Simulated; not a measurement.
**Property card for MnFe4**

The calculation used DFT PBE, scalar-relativistic, plane waves, PAW.

Settings: cutoff 420 eV, Γ-centred mesh 12×12×8 on the computed 5-atom cell, Gaussian smearing of 0.10 eV; collinear spin from starting moments -3.6 1.8 1.8 1.8 1.8 μB.

The structure is relaxed at this level of theory with its symmetry kept, and needn't be the ground state of this composition.

Space group P6/mmm (No. 191), hexagonal, a = 3.961 Å, c = 4.775 Å. Mn is surrounded by 12 Fe at 2.60 Å; Fe has 4 Fe at 2.29–2.30 Å, 1 Fe at 2.48 Å and 3 Mn at 2.60 Å.

```json
{
 "Volume per atom": "12.98 Å³",
 "Formation energy from the elements' standard states (uncorrected)": "+0.552 eV/atom",
 "Kohn–Sham band gap": "none (metal)",
 "Density of states at the Fermi level": "2.1 states/eV per cell",
 "Orbital (Löwdin) character within 0.5 eV of the Fermi level": "Fe 3d 75 %, Mn 3d 13 %, unprojected 5 %",
 "Bader charge by site (e)": "Mn (1 in the cell) 0.43, Fe (4 in the cell) -0.11",
 "Total moment": "3.25 μB per cell",
 "Moment by site (μB)": "Mn1 -3.25, Fe2 1.64, Fe3 1.64, Fe4 1.64, Fe5 1.64"
}
```

Only this magnetic start was tried.

The cell was found from a structure generator's guess, not taken from experiment. Löwdin shares on free-atom orbitals overweight diffuse shells.

Run times: of two of the runs behind this (inputs of 5 atoms), the shorter needed 29 s of wall time and the longer 61 s, on 4 threads of Intel Xeon 6975P-C (Granite Rapids). Of these: PBE cell relaxation, 61 s. The hosts were shared with other jobs. The program was a development build.
